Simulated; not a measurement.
**NbAs: one structure**

Space group Pm-3m (No. 221); a = b = c = 3.1803 Å, α = β = γ = 90.00°

```json
[
 {"atom": "Nb", "site": "1a", "symmetry": "m-3m", "x": "0.0000", "y": "0.0000", "z": "0.0000"},
 {"atom": "As", "site": "1b", "symmetry": "m-3m", "x": "0.5000", "y": "0.5000", "z": "0.5000"}
]
```

List the spots of the zero-order Laue zone for the beam along [111].

one of each Friedel pair, out to 0.89 1/Å (kinematic intensities, thin crystal, no double diffraction; above 0.5 % of the strongest):

```tsv
hkl	g (1/Å)	d (Å)	I (%)
1 0 -1	0.445	2.249	100
1 -1 0	0.445	2.249	100
0 1 -1	0.445	2.249	100
2 -1 -1	0.770	1.298	31
1 1 -2	0.770	1.298	31
1 -2 1	0.770	1.298	31
2 0 -2	0.889	1.124	22
2 -2 0	0.889	1.124	22
0 2 -2	0.889	1.124	22
```

Cell and atoms are relaxed ones (PBEsol, not spin-polarised, no dispersion term). These elements were put into this structure type; it need not be a real phase. Analysis: spglib and pymatgen, 0.01 Å.
